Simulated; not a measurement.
TlCl:
```
TlCl
1.0
    3.69413     0.00000     0.00000
    0.00000     3.69413     0.00000
    0.00000     0.00000     3.69413
Tl Cl
1 1
Direct
  0.00000   0.00000   0.00000
  0.50000   0.50000   0.50000
```

x, y and z are the axes in which the lattice vectors are written.

Question: Give the high-frequency dielectric tensor and the Born effective charge tensors of the independent atoms from DFPT, the unnamed program at the LDA level (PAW).

Answer: 
ε∞:
```
6.35  0.00  0.00
0.00  6.35  0.00
0.00  0.00  6.35
```
Z* of atom 1 (Tl), rows: field, columns: displacement, in e:
```
2.17  0.00  0.00
0.00  2.17  0.00
0.00  0.00  2.17
```
Z* of atom 2 (Cl), rows: field, columns: displacement, in e:
```
-2.17   0.00   0.00
 0.00  -2.17   0.00
 0.00   0.00  -2.17
```

Space group Pm-3m (CsCl type). Symmetry was held in the LDA relaxation; phonons on a q-mesh show no instability. The volume moved by -15 % from the start of the relaxation. Spin–orbit coupling is left out wherever it is not named.

Potentials: the later of the program's two PAW sets.
